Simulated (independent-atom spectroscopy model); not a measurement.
Model calculation of the angle-resolved photoelectron peak ratio of a uniform film on a substrate, with effective attenuation lengths from TPP-2M inelastic mean free paths (nominal band gaps) corrected for elastic scattering by the single-scattering albedo, Dirac-Hartree-Slater cross sections, magic-angle geometry in the dipole approximation. Angles are from the surface normal. Film TiN (4.86 g/cm³) on SiO₂ (2.2 g/cm³), photon energy 9251.7 eV, peaks Ti 1s (film) and Si 1s (substrate).

Attenuation lengths: 5.86 nm for the film peak in the film, 9.48 nm for the substrate peak in the film and 15.2 nm in the substrate.

Question: The model is R = R∞·[1 − exp(−d/(L_f cos θ))]/exp(−d/(L_s cos θ)), with L_f and L_s the lengths of the film and substrate peaks in the film, and R∞ = 4.453 the ratio of the two bulk signals. How thick is the film?

| emission angle (°) | film/substrate ratio |
| --- | --- |
| 0 | 68.4 |
| 10 | 71.4 |
| 20 | 81.8 |
| 30 | 105 |
| 40 | 159 |
| 45 | 215 |

Answer: d = 26 nm. At normal emission 1 − exp(−d/L_f) = 0.988 and exp(−d/L_s) = 0.0644, which gives R ≈ 68.4.
